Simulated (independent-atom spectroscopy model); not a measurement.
## Ion backscattering of HoGa₆

Material: HoGa₆, density 7.415 g/cm³ (from a DFT-relaxed cell). Calculated for a thin film: kinematic factor at the mean atomic weight, Rutherford cross section in the laboratory frame with L'Ecuyer screening, area = atoms × cross section. Energy loss, isotope splitting and nuclear resonances are left out, resolution is ideal, and atoms about as light as the ion give no peak.

Input settings:

```yaml
task: "rbs"
elements: ["Ho", "Ga"]
counts: [1, 6]
density: 7.415   # g/cm^3
ion: "He"
ion_energy: 2.0   # MeV
scattering_angle: 150   # deg
```

Conditions: 2 MeV ⁴He ions, scattering angle 150°.

```tsv
energy (keV)	assignment	relative intensity	kinematic factor	cross section (b/sr)
1614	Ga	100.0	0.8069	1.42
1827	Ho	77.5	0.9134	6.58
```
